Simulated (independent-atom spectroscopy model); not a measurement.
SrCuH₆O₅: electron backscattering and penetration

Material: SrCuH₆O₅, density 3.013 g/cm³ (from a DFT-relaxed cell). Monte Carlo simulation with 6000 electron tracks, free-atom Dirac elastic cross sections and the Joy-Luo stopping power; no straggling, secondaries or channelling.

Input settings:

```yaml
task: "sem"
elements: ["Sr", "Cu", "H", "O"]
counts: [1, 1, 6, 5]
density: 3.013   # g/cm^3
beam_energy: [2, 3, 7]   # keV
tilt: 30   # deg
```

Beam tilt 30° from the normal.

| beam (keV) | backscatter coefficient | mean exit energy / beam energy | depth holding 99 % of tracks (nm) | median deposition depth (nm) | radius holding 90 % of exits (nm) |
| --- | --- | --- | --- | --- | --- |
| 2 | 0.25 | 0.66 | 69 | 21 | 38 |
| 3 | 0.26 | 0.67 | 130 | 40 | 74 |
| 7 | 0.27 | 0.67 | 480 | 150 | 290 |

Run: 0.32 s of CPU time on 1 thread of Intel(R) Xeon(R) Processor @ 2.60GHz (shared host), peak memory 0.87 GiB.
